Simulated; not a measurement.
Nb$_{2}$CH$_{2}$N$_{2}$:
```yaml
crystal:
  lattice:
    - [3.16882, 0.00000, 0.00000]
    - [-1.58441, 2.74428, 0.00000]
    - [0.00000, 0.00000, 40.00000]
  atoms:
    - { symbol: Nb, position: [0.66667, 0.33333, 0.46913] }
    - { symbol: C, position: [0.00000, 0.00000, 0.50000] }
    - { symbol: Nb, position: [0.33333, 0.66667, 0.53087] }
    - { symbol: N, position: [0.66667, 0.33333, 0.56046] }
    - { symbol: N, position: [0.33333, 0.66667, 0.43954] }
    - { symbol: H, position: [0.66667, 0.33333, 0.58601] }
    - { symbol: H, position: [0.33333, 0.66667, 0.41399] }
```
The layer is periodic in x and y and isolated along z.

Relaxed with PBE. Special points in fractions of this cell's reciprocal vectors: Γ (0.000, 0.000, 0.000); M (0.500, 0.000, 0.000); K (0.333, 0.333, 0.000).

### Question
List the band energies nearest the Fermi level at these points for DFT-PBE with PAW potentials.

### Answer
In eV from the Fermi level; about four levels below and three above (degenerate sets whole), none deeper than 8.9 eV; … stands for higher levels left out; points with the same levels are listed once.

```tsv
k	below	above
Γ	-0.89 -0.89 -0.53 -0.53 -0.45	1.51 1.51 1.88
M	-3.18 -2.76 -2.33 -1.75	1.20 2.17 …
K	-4.63 -4.18 -2.95 -2.95	0.98 0.98 0.98
```

Space group P-3m1. The layer was typed in or built on a layer type; whether it exists free-standing was not checked. Symmetry was held in the PBE relaxation; its stability against distortions is not shown here. No spin polarisation was allowed. Spin–orbit coupling is left out wherever it is not named.

Potentials: the later of the program's two PAW sets.
